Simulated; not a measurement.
CeNi2:
```yaml
crystal:
  lattice:
    - [0.00000, 3.53247, 3.53247]
    - [3.53247, 0.00000, 3.53247]
    - [3.53247, 3.53247, 0.00000]
  atoms:
    - { symbol: Ce, position: [0.50000, 0.50000, 0.50000] }
    - { symbol: Ce, position: [0.75000, 0.75000, 0.75000] }
    - { symbol: Ni, position: [0.12500, 0.12500, 0.12500] }
    - { symbol: Ni, position: [0.62500, 0.12500, 0.12500] }
    - { symbol: Ni, position: [0.12500, 0.12500, 0.62500] }
    - { symbol: Ni, position: [0.12500, 0.62500, 0.12500] }
```

Relaxed with PBEsol.

Task: Tabulate the valence density and the electron localisation function along the shortest Ni–Ni contact (2.50 Å), PBEsol in a plane-wave PAW code.

Result: 

| distance from Ni (Å) | density (e/Å³) | ELF |
|---|---|---|
| 0.25 | 34.16 | 0.59 |
| 0.37 | 17.64 | 0.47 |
| 0.50 | 7.80 | 0.36 |
| 0.62 | 3.26 | 0.28 |
| 0.75 | 1.39 | 0.21 |
| 0.87 | 0.68 | 0.18 |
| 1.00 | 0.44 | 0.19 |
| 1.12 | 0.36 | 0.25 |
| 1.25 | 0.33 | 0.29 |
| 1.37 | 0.36 | 0.25 |
| 1.50 | 0.44 | 0.19 |
| 1.62 | 0.68 | 0.18 |
| 1.75 | 1.39 | 0.21 |
| 1.87 | 3.26 | 0.28 |
| 2.00 | 7.81 | 0.36 |
| 2.12 | 17.64 | 0.47 |
| 2.25 | 34.15 | 0.59 |

The density is the valence pseudo-density with augmentation charge, so density and ELF within about 1 Å of a nucleus are not all-electron values.

Space group Fd-3m (cubic Laves (MgCu2 type)). The workflow started from an entry of the Crystallography Open Database (COD). Whether it is the stable phase at ambient conditions was not checked. The cell was relaxed with PBEsol under the symmetry of its start; whether a distortion lowers the energy is not shown. The workflow began spin-polarised and lost its moments. The 4f shell is in the valence. No Hubbard U is applied. Spin–orbit coupling is left out wherever it is not named.

Potentials: the later of the program's two PAW sets.
